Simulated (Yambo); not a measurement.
Yambo run on a free-standing MoS2 monolayer (symmetry P-6m2, slab cell 16.1 Å high). The wavefunctions are norm-conserving PBE (Quantum ESPRESSO, 80 Ry, scalar-relativistic) ones on a 6×6×1 mesh (13 occupied bands); a = b = 3.1543 Å, c = 16.1000 Å, α = β = 90.00°, γ = 120.00°.

Yambo input:

```
rim_cut
HF_and_locXC
RandQpts= 1000000
RandGvec= 2 Ry
CUTGeo= "slab z"
EXXRLvcs= 80 Ry
VXCRLvcs= 320 Ry
% QPkrange
 1 | 1 | 13 | 14 |
 4 | 4 | 13 | 14 |
 7 | 7 | 13 | 14 |
%
```

k points by index: 1 = Γ, 4 = M, 7 = K.

Table of the .hf output:

```
#    K-point    Band    Eo [eV]    Ehf [eV]    Vxc [eV]    Vnlxc [eV]
#
    1    13    -0.080749    -1.158713    -15.30499    -16.38295
    1    14    2.838050    7.295212    -15.63180    -11.17463
    4    13    -0.644568    -2.249862    -14.44147    -16.04676
    4    14    2.346750    7.338989    -18.64944    -13.65720
    7    13    0.000000    -0.564115    -16.34414    -16.90826
    7    14    1.777819    5.949680    -17.63101    -13.45915
```
Exchange alone, without screening.

Spin-orbit coupling is not included.

Geometry relaxed with PBE+D3(BJ).
